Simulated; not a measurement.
Si3N4:
```xyz
14
Lattice="-3.2273 3.2273 3.2273 3.2273 -3.2273 3.2273 3.2273 3.2273 -3.2273" Properties=species:S:1:pos:R:3 pbc="T T T"
N      1.8121     1.8121     1.8121
N      0.1985    -0.1985     3.0289
N      1.4152     4.6425    -1.4152
N      3.0289     0.1985    -0.1985
N     -1.4152     1.4152     4.6425
N      0.1985     0.1985     0.1985
N      4.6425    -1.4152     1.4152
N     -0.1985     3.0289     0.1985
Si     2.4205     3.2273    -1.6137
Si    -1.6137     2.4205     3.2273
Si     0.8068     3.2273     1.6137
Si     1.6137     0.8068     3.2273
Si     3.2273    -1.6137     2.4205
Si     3.2273     1.6137     0.8068
```

Tensor components refer to the Cartesian frame of this cell.

Task: Give the high-frequency dielectric tensor and the Born effective charge tensors of the independent atoms from DFPT, DFT-PBEsol with PAW potentials.

Result: 
ε∞:
```
4.75  0.00  0.00
0.00  4.75  0.00
0.00  0.00  4.75
```
Z* of atom 1 (N), rows: field, columns: displacement, in e:
```
-2.57   0.37   0.43
 0.43  -2.57   0.37
 0.37   0.43  -2.57
```
Z* of atom 9 (Si), rows: field, columns: displacement, in e:
```
 3.54   0.00   0.00
 0.00   3.36  -0.01
 0.00   0.01   3.36
```

Space group I-43d. The workflow started from an entry of the Crystallography Open Database (COD), which files this formula under 4 space groups. It is not the phase usual at ambient conditions (space group No. 176). Symmetry was held in the PBEsol relaxation; phonons on a q-mesh show no instability.

Potentials: the earlier of the program's two PAW sets. The files were generated under PBE; for other functionals the program regenerates the frozen cores, and for LDA and PBEsol the local potential too.
